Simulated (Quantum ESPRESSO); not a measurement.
PSiF3O3, input and log of a self-consistent run

Computed values, not a measurement. The program is pw.x of Quantum ESPRESSO 7.5 (plane-wave density functional theory). The cell is made up: 8 atoms on a quartz lattice with one site empty, with randomly drawn elements, strain and displacements, not relaxed. PseudoDojo standard norm-conserving files (v0.5 for PBE, v0.4.1 for LDA and PBEsol) set the functional; there is no spin polarisation, spin-orbit coupling or dispersion term, and the masses in the input are unused placeholders.

Input:

```
&control calculation='scf', pseudo_dir='./dojo.nc.sr.pbe.v0_5.standard.upf', outdir='./o', disk_io='medium', tprnfor=.true., tstress=.true. /
&system ibrav=0, nat=8, ntyp=4, nbnd=30, ecutwfc=84.00895049, nosym=.true., tot_charge=0,
 occupations='smearing', smearing='fd', degauss=0.0018374661
/
&electrons conv_thr=7.350e-09, electron_maxstep=60, /
ATOMIC_SPECIES
F 1.0 F.upf
O 1.0 O.upf
P 1.0 P.upf
Si 1.0 Si.upf
CELL_PARAMETERS angstrom
5.0093 -0.0451 -0.0643
-2.5437 4.3331 0.0456
-0.0709 0.0171 5.6745
ATOMIC_POSITIONS angstrom
P 2.4067 0.0043 3.6628
Si -1.2155 1.9904 1.899
F 1.2924 1.2891 4.4731
O 3.2388 0.6247 2.5656
F 2.8325 2.4702 0.6252
F 0.2391 1.8105 1.1826
O -1.0998 3.1451 3.0929
O 0.6981 3.6682 4.975
K_POINTS automatic
5 5 4 1 1 1
```

The log is shortened where brackets say so; the opening notice, blank lines, dates and the lines on written files are dropped, and the path of the files is cut. It prints rydbergs, bohrs and kilobars, and counts compression as positive stress. With no partly filled state, the Fermi energy that it prints is only some level between the filled and the empty states on the mesh, and need not lie in the true gap.

```
     Program PWSCF v.7.5
     Parallel version (MPI & OpenMP), running on       1 processor cores
     Number of MPI processes:                 1
     Threads/MPI process:                     1
     [start-up lines left out]
     bravais-lattice index     =            0
     lattice parameter (alat)  =       9.4674  a.u.
     unit-cell volume          =     826.6565 (a.u.)^3
     number of atoms/cell      =            8
     number of atomic types    =            4
     number of electrons       =        48.00
     number of Kohn-Sham states=           30
     kinetic-energy cutoff     =      84.0090  Ry
     charge density cutoff     =     336.0358  Ry
     scf convergence threshold =      7.3E-09
     mixing beta               =       0.7000
     number of iterations used =            8  plain     mixing
     Exchange-correlation= PBE
                           (   1   4   3   4   0   0   0)
     [axes and pseudopotential details left out]
   Cartesian axes
     site n.     atom                  positions (alat units)
         1        P      tau(   1) = (   0.4803873   0.0008583   0.7311101  )
         2        Si     tau(   2) = (  -0.2426189   0.3972921   0.3790483  )
         3        F      tau(   3) = (   0.2579684   0.2573097   0.8928494  )
         4        O      tau(   4) = (   0.6464779   0.1246927   0.5121044  )
         5        F      tau(   5) = (   0.5653788   0.4930622   0.1247925  )
         6        F      tau(   6) = (   0.0477254   0.3613833   0.2360519  )
         7        O      tau(   7) = (  -0.2195247   0.6277750   0.6173557  )
         8        O      tau(   8) = (   0.1393437   0.7321880   0.9930307  )
     number of k points=    50  Fermi-Dirac smearing, width (Ry)=  0.0018
                       cart. coord. in units 2pi/alat
        k(    1) = (   0.1030135   0.1749233   0.1111203), wk =   0.0400000
        k(    2) = (   0.1058412   0.1742601   0.3318782), wk =   0.0400000
     [further k points left out]
     Dense  grid:    86037 G-vectors     FFT dimensions: (  60,  60,  64)
     Estimated max dynamical RAM per process >     108.88 MB
     Initial potential from superposition of free atoms
     starting charge      47.9992, renormalised to      48.0000
     Starting wfcs are   32 randomized atomic wfcs
     total cpu time spent up to now is       10.4 secs
     per-process dynamical memory:    85.5 Mb
     Self-consistent Calculation
     iteration #  1     ecut=    84.01 Ry     beta= 0.70
     Davidson diagonalization with overlap
     ethr =  1.00E-02,  avg # of iterations =  3.0
     total cpu time spent up to now is       43.1 secs
     total energy              =    -268.98051444 Ry
     estimated scf accuracy    <       1.73814535 Ry
     iteration #  2     ecut=    84.01 Ry     beta= 0.70
     Davidson diagonalization with overlap
     ethr =  3.62E-03,  avg # of iterations =  3.0
     total cpu time spent up to now is       81.6 secs
     total energy              =    -268.88479359 Ry
     estimated scf accuracy    <       4.00133001 Ry
     iteration #  3     ecut=    84.01 Ry     beta= 0.70
     Davidson diagonalization with overlap
     ethr =  3.62E-03,  avg # of iterations =  2.3
     total cpu time spent up to now is      115.7 secs
     total energy              =    -269.73348565 Ry
     estimated scf accuracy    <       0.50314237 Ry
     iteration #  4     ecut=    84.01 Ry     beta= 0.70
     Davidson diagonalization with overlap
     ethr =  1.05E-03,  avg # of iterations =  2.0
     total cpu time spent up to now is      143.9 secs
     total energy              =    -269.77656825 Ry
     estimated scf accuracy    <       0.05034958 Ry
     iteration #  5     ecut=    84.01 Ry     beta= 0.70
     Davidson diagonalization with overlap
     ethr =  1.05E-04,  avg # of iterations =  2.6
     total cpu time spent up to now is      178.1 secs
     total energy              =    -269.78386186 Ry
     estimated scf accuracy    <       0.00682718 Ry
     [iterations 6 to 7 left out]
     iteration #  8     ecut=    84.01 Ry     beta= 0.70
     Davidson diagonalization with overlap
     ethr =  4.42E-07,  avg # of iterations =  2.5
     total cpu time spent up to now is      280.4 secs
     total energy              =    -269.78562906 Ry
     estimated scf accuracy    <       0.00006316 Ry
     iteration #  9     ecut=    84.01 Ry     beta= 0.70
     Davidson diagonalization with overlap
     ethr =  1.32E-07,  avg # of iterations =  2.0
     total cpu time spent up to now is      306.9 secs
     total energy              =    -269.78563428 Ry
     estimated scf accuracy    <       0.00000444 Ry
     iteration # 10     ecut=    84.01 Ry     beta= 0.70
     Davidson diagonalization with overlap
     ethr =  9.25E-09,  avg # of iterations =  2.8
     total cpu time spent up to now is      337.7 secs
     total energy              =    -269.78563533 Ry
     estimated scf accuracy    <       0.00000036 Ry
     iteration # 11     ecut=    84.01 Ry     beta= 0.70
     Davidson diagonalization with overlap
     ethr =  7.51E-10,  avg # of iterations =  2.6
     total cpu time spent up to now is      359.4 secs
     total energy              =    -269.78563534 Ry
     estimated scf accuracy    <       0.00000015 Ry
     iteration # 12     ecut=    84.01 Ry     beta= 0.70
     Davidson diagonalization with overlap
     ethr =  3.13E-10,  avg # of iterations =  2.0
     total cpu time spent up to now is      378.0 secs
     End of self-consistent calculation
          k = 0.1030 0.1749 0.1111 ( 10743 PWs)   bands (ev):
   -22.5923 -21.9322 -21.3100 -20.6341 -18.8552 -15.2005 -10.7542  -7.8722
    -5.7166  -5.5472  -5.0106  -4.1042  -3.8213  -3.4217  -3.1117  -2.9524
    -2.4136  -2.2058  -2.0568  -1.6356  -1.4355  -1.1260   1.0461   1.2046
     4.0829   6.4874   7.7357   8.1568   8.7871   9.6255
     [levels at the other k points left out]
     the Fermi energy is     2.8003 ev
!    total energy              =    -269.78563535 Ry
     estimated scf accuracy    <          5.3E-09 Ry
     smearing contrib. (-TS)   =       0.00000000 Ry
     internal energy E=F+TS    =    -269.78563535 Ry
     The total energy is F=E-TS. E is the sum of the following terms:
     one-electron contribution =    -153.05133053 Ry
     hartree contribution      =      99.60413506 Ry
     xc contribution           =     -65.44732239 Ry
     ewald contribution        =    -150.89111748 Ry
     convergence has been achieved in  12 iterations
     Forces acting on atoms (cartesian axes, Ry/au):
     atom    1 type  3   force =    -0.01943102   -0.14939282    0.36376758
     atom    2 type  4   force =     0.04905703    0.10970928   -0.11178740
     atom    3 type  1   force =     0.08716569   -0.12193993   -0.12083012
     atom    4 type  2   force =     0.00744696    0.01078122   -0.05729867
     atom    5 type  1   force =     0.04479578   -0.02948799    0.07775734
     atom    6 type  1   force =    -0.06808154   -0.01715458    0.06072563
     atom    7 type  2   force =     0.02462881    0.06254522   -0.01041963
     atom    8 type  2   force =    -0.12558171    0.13493961   -0.20191474
     Total force =     0.565154     Total SCF correction =     0.000195
     Computing stress (Cartesian axis) and pressure
          total   stress  (Ry/bohr**3)                   (kbar)     P=     -100.89
  -0.00064529   0.00042673  -0.00030246          -94.92       62.77      -44.49
   0.00042673  -0.00051397  -0.00017963           62.77      -75.61      -26.42
  -0.00030246  -0.00017963  -0.00089828          -44.49      -26.42     -132.14
     init_run     :     10.09s CPU     10.28s WALL (       1 calls)
     electrons    :    364.18s CPU    367.66s WALL (       1 calls)
     forces       :      3.86s CPU      3.92s WALL (       1 calls)
     stress       :     15.07s CPU     15.16s WALL (       1 calls)
     [timing details left out]
     PWSCF        :   6m33.38s CPU   6m37.37s WALL
     JOB DONE.
```

In other units: free energy -3670.621 eV for the cell, pressure -10.09 GPa, largest force component 9.353 eV/Å. A rerun of this cell at a cutoff of 1437 eV and k mesh 7 x 7 x 6 moved values by no more than 0.003 eV in energy, 0.02 GPa in stress and 0.002 eV/Å in force.